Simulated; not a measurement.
An input:

Input:
```yaml
crystal:
  lattice:
    - [1.5938766108, 0.9202250903, 7.7100434958]
    - [-1.5938766108, 0.9202250903, 7.7100434958]
    - [0.0, -1.8404501806, 7.7100434958]
  atoms:
    - { symbol: Mg, position: [0.0, 0.0, 0.0] }
    - { symbol: Mg, position: [0.2220209781, 0.2220209781, 0.2220209781] }
    - { symbol: Mg, position: [0.7779790219, 0.7779790219, 0.7779790219] }
kpoints:
  mp_grid: { grid: [15, 15, 15] }
  band_path:
    path:
      - [[0.0, 0.0, 0.0], [0.5, 0.5, 0.5], [0.8238364036, 0.1761635964, 0.5]]  # Γ-T-H_2
      - [[0.5, -0.1761635964, 0.1761635964], [0.5, 0.0, 0.0], [0.0, 0.0, 0.0], [0.3380817982, -0.3380817982, 0.0]]  # H_0-L-Γ-S_0
      - [[0.6619182018, 0.0, 0.3380817982], [0.5, 0.0, 0.5], [0.0, 0.0, 0.0]]  # S_2-F-Γ
    npoints: 16
hamiltonian:
  xc: r2scan
  pseudopotentials: { kind: paw }
scf:
  n_extra_bands: 8
  convergence: { dr2_threshold: 0.0000000001 }
  occupations: { method: gaussian, width: 0.1 }
checkpoint: { write: metal.run }
output:
  forces: true
  stress: true
  eigenvalues: true
  cutoff_correction: 700 eV
  dos:
    e_range: [-15.0, 12.0]
    de: 0.05
    nscf_kmesh: { grid: [23, 23, 23] }
    projected: { site_lists: { cell: [Mg] } }
```

Problem. How many symmetry operations and irreducible k-points will the run report?

Solution. 12 operations, 344 of 3375 k-points.

Problem. With a cutoff of 500 eV, how many plane waves at Γ?

Solution. 1727.

It took about 3 core-minutes (a rough figure) on shared server cores.

Space group R-3m (9R (Sm type)). The first step of the workflow began from a Materials Project structure, measured or hypothetical; the Crystallography Open Database copy checked does not list it. It is not the phase usual at ambient conditions (space group No. 194). The cell was relaxed with r²SCAN under the symmetry of its start; its stability against distortions is not shown here.

Potentials: the later of the program's two PAW sets.

The program is a plane-wave DFT code.
